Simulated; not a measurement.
# Mg4ZrN4: do the settings matter for the field gradients?

This input was run with an electronic-structure code:

```yaml
crystal:
  lattice:
    - [5.6461559993, 0.0, 0.0]
    - [2.1867110011, 5.2537566392, 0.0]
    - [1.3032380127, 2.5229191478, 7.9670127235]
  atoms:
    - { symbol: Mg, position: [0.281896, 0.166486, 0.216896] }
    - { symbol: Mg, position: [0.718104, 0.833514, 0.783104] }
    - { symbol: Mg, position: [0.24272, 0.763894, 0.999772] }
    - { symbol: Mg, position: [0.75728, 0.236106, 0.000228] }
    - { symbol: Mg, position: [0.259491, 0.946527, 0.571558] }
    - { symbol: Mg, position: [0.740509, 0.053473, 0.428442] }
    - { symbol: Mg, position: [0.745166, 0.496982, 0.58099] }
    - { symbol: Mg, position: [0.254834, 0.503018, 0.41901] }
    - { symbol: Zr, position: [0.270158, 0.390148, 0.782382] }
    - { symbol: Zr, position: [0.729842, 0.609852, 0.217618] }
    - { symbol: "N", position: [0.005267, 0.699627, 0.600306] }
    - { symbol: "N", position: [0.994733, 0.300373, 0.399694] }
    - { symbol: "N", position: [0.153357, 0.160577, 0.00532] }
    - { symbol: "N", position: [0.846643, 0.839423, 0.99468] }
    - { symbol: "N", position: [0.507175, 0.583277, 0.804418] }
    - { symbol: "N", position: [0.492825, 0.416723, 0.195582] }
    - { symbol: "N", position: [0.522553, 0.818911, 0.382589] }
    - { symbol: "N", position: [0.477447, 0.181089, 0.617411] }
kpoints:
  mp_grid: { grid: [6, 6, 4] }
scf:
  occupations: { method: fermi_dirac, width: 0.02 }
  max_iter: 75
hamiltonian:
  xc: pbe
  pseudopotentials: { kind: paw }
output:
  forces: true
  stress: true
  populations: true
  efg:
    quadrupole_moments_barn: { Mg: 0.1994, Zr: -0.176, "N": 0.02044 }
    contact_densities: true
basis:
  ecutrho_ratio: 1
```

```sh
dft run input.yaml --threads 2 --pin off --max-ram 5120MiB --backend cpu --events-out ev --progress --plain --runs-dir out
```

It converged. Of its output the block on the nuclei alone is shown, without the SCF iterations, energies, forces and stress (one atom of each set):

```
--- PAW observables at the nuclei: V_zz in 10²¹ V/m², potentials from the cell's mean, atoms counted from 1 ---
  atom   1  Mg V_zz =    -2.144319   η = 0.2583   by run symmetry: allowed   C_q = -10.3388 MHz
            electrostatic potential = -1102.360009 V   contact ρ = 7797.863595 e/Å³
  atom   3  Mg V_zz =    -1.843016   η = 0.9507   by run symmetry: allowed   C_q = -8.8860 MHz
            electrostatic potential = -1101.830798 V   contact ρ = 7797.715528 e/Å³
  atom   5  Mg V_zz =    +1.071442   η = 0.4084   by run symmetry: allowed   C_q = +5.1659 MHz
            electrostatic potential = -1101.585430 V   contact ρ = 7797.139943 e/Å³
  atom   7  Mg V_zz =    -1.786351   η = 0.5658   by run symmetry: allowed   C_q = -8.6128 MHz
            electrostatic potential = -1101.528780 V   contact ρ = 7797.221439 e/Å³
  atom   9  Zr V_zz =   -12.107546   η = 0.5988   by run symmetry: allowed   C_q = +51.5256 MHz
            electrostatic potential = -5923.213861 V   contact ρ = 490523.980445 e/Å³
  atom  11  N  V_zz =    -1.332774   η = 0.5573   by run symmetry: allowed   C_q = -0.6587 MHz
            electrostatic potential = -516.338243 V   contact ρ = 1414.410397 e/Å³
  atom  13  N  V_zz =    -2.036182   η = 0.3754   by run symmetry: allowed   C_q = -1.0064 MHz
            electrostatic potential = -516.782240 V   contact ρ = 1415.151033 e/Å³
  atom  15  N  V_zz =    -1.692705   η = 0.8418   by run symmetry: allowed   C_q = -0.8366 MHz
            electrostatic potential = -516.281733 V   contact ρ = 1414.656225 e/Å³
  atom  17  N  V_zz =    -1.796545   η = 0.3559   by run symmetry: allowed   C_q = -0.8879 MHz
            electrostatic potential = -516.589690 V   contact ρ = 1414.516591 e/Å³
```

(1) Can these gradients be trusted, and how do they compare with a run on standard settings?

## Answers

(1) No. Against the standard input the change is `basis.ecutrho_ratio`: not typed → 1; `scf.max_iter`: not typed → 75. A site carries the number of its first atom; V_zz in 10²¹ V/m².

| site | atom | V_zz standard | η standard | V_zz here | η here |
| --- | --- | --- | --- | --- | --- |
| Mg1 | 1 | -1.93 | 0.25 | -2.14 | 0.26 |
| Mg3 | 3 | 1.81 | 0.96 | -1.84 | 0.95 |
| Mg5 | 5 | 0.89 | 0.12 | 1.07 | 0.41 |
| Mg7 | 7 | -1.72 | 0.56 | -1.79 | 0.57 |
| Zr | 9 | -12.53 | 0.54 | -12.11 | 0.60 |
| N11 | 11 | -2.17 | 0.20 | -1.33 | 0.56 |
| N13 | 13 | -2.45 | 0.55 | -2.04 | 0.38 |
| N15 | 15 | -2.37 | 0.97 | -1.69 | 0.84 |
| N17 | 17 | -2.31 | 0.90 | -1.80 | 0.36 |

The largest change of V_zz along a kept axis is on N11, from -2.17 to -1.33. In per cent, |V_zz| changes by +4 to +21 on Mg, -3 on Zr, -39 to -17 on N (all sites that start above 0.5, bar those whose gradient vanishes or changes sign or whose main axis turns by over 40°). Where |V_zz| stays above 0.1 and the axes keep their order, η moves most on N17, from 0.90 to 0.36. On Mg3 the largest principal value lies along another axis in the second run, so the two V_zz can't be compared directly. Its pressure is 5 GPa, against -1 GPa in the reference run. SCF iterations: 7 and 10. New warnings: cutoff below recommended. The changed input holds a density cutoff far too low, so its numbers aren't properties of the crystal.

On the reference run: The largest force is 0.3 eV/Å, so the atoms aren't at the calculated equilibrium and relaxing them would move these values. Without spin–orbit coupling (the program notes it for Zr) the gradients can shift by some per cent, and by up to a factor of two, as the program warns.

Timing: of two timed runs behind this (inputs of 18 atoms), the shorter took 2.4 min of wall time and the longer 3.9 min, on 2 threads of Arm Neoverse N1. The hosts were shared with other jobs. The program was a development build.
